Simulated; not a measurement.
Here is the system:

CdSe:
```cif
data_Cd2Se2
_chemical_formula_sum 'Cd2 Se2'
_space_group_name_H-M_alt 'P63mc'
_space_group_IT_number 186
_space_group_name_Hall 'P 6c -2c'
_cell_length_a 4.38292
_cell_length_b 4.38292
_cell_length_c 7.15369
_cell_angle_alpha 90.000
_cell_angle_beta 90.000
_cell_angle_gamma 120.000
loop_
_atom_site_label
_atom_site_type_symbol
_atom_site_symmetry_multiplicity
_atom_site_Wyckoff_symbol
_atom_site_fract_x
_atom_site_fract_y
_atom_site_fract_z
_atom_site_occupancy
Cd1 Cd 2 b 0.66667 0.33333 0.00048 1
Se1 Se 2 b 0.33333 0.66667 0.12472 1
```

This is the PBE-relaxed structure.

Q: All from plane-wave PAW PBE, unless another level is named. Predict the Bader charges.

A: Cd +0.73, Se -0.73 e.

Space group P6_3mc (wurtzite). Symmetry was held in the PBE relaxation; phonons on a q-mesh show no instability.

Potentials: the later of the program's two PAW sets.
